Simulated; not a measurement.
**Fields on a plane of tetragonal La3Ni2O7 (space group I4/mmm)**

```
La3Ni2O7
1.0
   -1.92152     1.92152    10.16544
    1.92152    -1.92152    10.16544
    1.92152     1.92152   -10.16544
La Ni O
3 2 7
Direct
  0.50000   0.50000   0.00000
  0.67863   0.67863   0.00000
  0.32137   0.32137   0.00000
  0.09664   0.09664   0.00000
  0.90336   0.90336   0.00000
  0.90377   0.40377   0.50000
  0.09623   0.59623   0.50000
  0.40377   0.90377   0.50000
  0.59623   0.09623   0.50000
  0.79553   0.79553   0.00000
  0.20447   0.20447   0.00000
  0.00000   0.00000   0.00000
```

The slice is a (001) plane (indices of the conventional cell) through the point (0.596, 0.096, 0.500) (fractional), spanned by u = [101] and v = [011] in vectors of this cell: u (3.84 Å) and v (3.84 Å, at 90° to u). It covers one period; positions are fractions (u, v).

Atoms on it: Ni at (0.50, 0.00); O at (0.50, 0.50); O at (0.00, 0.00).

Level of theory: PBE (plane waves to 420 eV, PAW, scalar-relativistic). k mesh 12×12×12. Inside the PAW spheres the values are not all-electron values, and peaks at nuclei hang on which shells count as valence. La3Ni2O7 is run without spin polarisation and with no Hubbard U. This tetragonal form is known under high pressure; at ambient pressure La3Ni2O7 is orthorhombic, with tilted octahedra. The cell here is the untilted form relaxed at zero pressure. La3Ni2O7 was relaxed with its symmetry unable to fall.

```
|xxxxxxxxxx330000xxxxxxxxxxxxxxxxxx000033xxxxxxxx|
|xxxxxxxxxx442200xxxxxxxxxxxxxxxxxx002244xxxxxxxx|
|xxxxxxxx6666440000xxxxxxxxxxxxxx0000446666xxxxxx|
|xxxxxx77777766330000xxxxxxxxxx00003366777777xxxx|
|778888889999886633000000000000003366889999888888|
|999999999999998866442200000022446688999999999999|
|999999999999999977664433223344667799999999999999|
|88888899999999997766xxxxxxxxxx667799999999998888|
|777788889999998877xxxxxxxxxxxxxx7788999999888877|
|7777778888999988xxxxxxxxxxxxxxxxxx88999988887777|
|6666777788999988xxxxxxxxxxxxxxxxxx88999988777766|
|6666777788999977xxxxxxxxxxxxxxxxxx77999988777766|
|6666777788999988xxxxxxxxxxxxxxxxxx88999988777766|
|7777778888999988xxxxxxxxxxxxxxxxxx88999988887777|
|777788889999998877xxxxxxxxxxxxxx7788999999888877|
|88888899999999997766xxxxxxxxxx667799999999998888|
|999999999999999977664433223344667799999999999999|
|999999999999998866442200000022446688999999999999|
|778888889999886633000000000000003366889999888888|
|xxxxxx77777766330000xxxxxxxxxx00003366777777xxxx|
|xxxxxxxx6666440000xxxxxxxxxxxxxx0000446666xxxxxx|
|xxxxxxxxxx442200xxxxxxxxxxxxxxxxxx002244xxxxxxxx|
|xxxxxxxxxx330000xxxxxxxxxxxxxxxxxx000033xxxxxxxx|
|xxxxxxxxxx220000xxxxxxxxxxxxxxxxxx000022xxxxxxxx|
```
Scale: ten equal steps from 1.00 (start of '0') to 9.71 (end of '9'), in the order '0123456789'. Values: electrostatic potential energy of an electron, from the cell's mean, in eV. The map has 24 points along u (two characters each, u = 0 at the left) and 24 along v (v = 0 in the bottom row). Points within 0.8 Å of a nucleus are blanked (x), as the pseudised field means little there. Values under 1 eV are set to 1. The zero, the cell's mean, hangs on the PAW cores.

```
|******++==------++**%%@@@@@@%%**++------==++****|
|****++++==--::--==**##%%%%%%##**==--::--==++++**|
|++++++==--::::::--++**********++--::::::--==++++|
|======--::::::::::--==++++++==--::::::::::--====|
|------::::......::::----------::::......::::----|
|::::::..........::::::------::::::..........::::|
|................::::----------::::..............|
|          ....::::--==========--::::....        |
|          ....::--==++++++++++==--::....        |
|          ..::--==++++******++++==--::..        |
|          ..::--==++**********++==--::..        |
|          ..::--==++**********++==--::..        |
|          ..::--==++**********++==--::..        |
|          ..::--==++++******++++==--::..        |
|          ....::--==++++++++++==--::....        |
|          ....::::--==========--::::....        |
|................::::----------::::..............|
|::::::..........::::::------::::::..........::::|
|------::::......::::----------::::......::::----|
|======--::::::::::--==++++++==--::::::::::--====|
|++++++==--::::::--++**********++--::::::--==++++|
|****++++==--::--==**##%%%%%%##**==--::--==++++**|
|******++==------++**%%@@@@@@%%**++------==++****|
|******++==------++**%%@@@@@@%%**++------==++****|
```
Scale: ten equal steps from -1.14 (start of ' ') to 1.78 (end of '@'), in the order ' .:-=+*#%@'. Values: log₁₀ of the valence density in e/Å³. The map has 24 points along u (two characters each, u = 0 at the left) and 24 along v (v = 0 in the bottom row). The scale is logarithmic, as a density can span decades between atoms and voids.

| Property | Value |
|---|---|
| Density on the Ni–O line (1.92 Å) at its midpoint | 0.68 e/Å³ |
| ELF at that point | 0.20 |
